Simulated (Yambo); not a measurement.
Yambo run on GaAs (wurtzite, space group P6_3mc, No. 186). The wavefunctions are norm-conserving PBE (stringent potentials; Quantum ESPRESSO, 114 Ry, scalar-relativistic) ones on a 3×3×2 mesh (44 occupied bands); a = 3.991 Å, b = 3.991 Å, c = 6.572 Å, α = 90.00°, β = 90.00°, γ = 120.00°.

Yambo input:

```
rim_cut
HF_and_locXC
RandQpts= 1000000
RandGvec= 1 Ry
EXXRLvcs= 114 Ry
VXCRLvcs= 456 Ry
% QPkrange
 1 | 1 | 44 | 45 |
 2 | 2 | 44 | 45 |
 5 | 5 | 44 | 45 |
 6 | 6 | 44 | 45 |
%
```

k points by index: 1 = Γ, 2 = A, 5 = K, 6 = H.

Resulting energies as the program prints them:

```
#    K-point    Band    Eo [eV]    Ehf [eV]    Vxc [eV]    Vnlxc [eV]
#
    1    44    0.000000    -1.760028    -14.42351    -16.18353
    1    45    0.503582    4.634298    -14.79820    -10.66748
    2    44    -0.716083    -2.745497    -13.82575    -15.85516
    2    45    1.444063    5.779695    -12.78203    -8.446396
    5    44    -2.826005    -5.285260    -12.17528    -14.63454
    5    45    2.225618    5.931958    -9.261617    -5.555277
    6    44    -1.748640    -3.782631    -13.12787    -15.16186
    6    45    2.065610    6.095903    -11.98094    -7.950650
```
Exchange alone, without screening.

Spin-orbit coupling is not included.

Geometry relaxed with PBEsol.

This is not the ordinary phase of the substance; no match was found in the copy of COD used, and its stability was not checked.
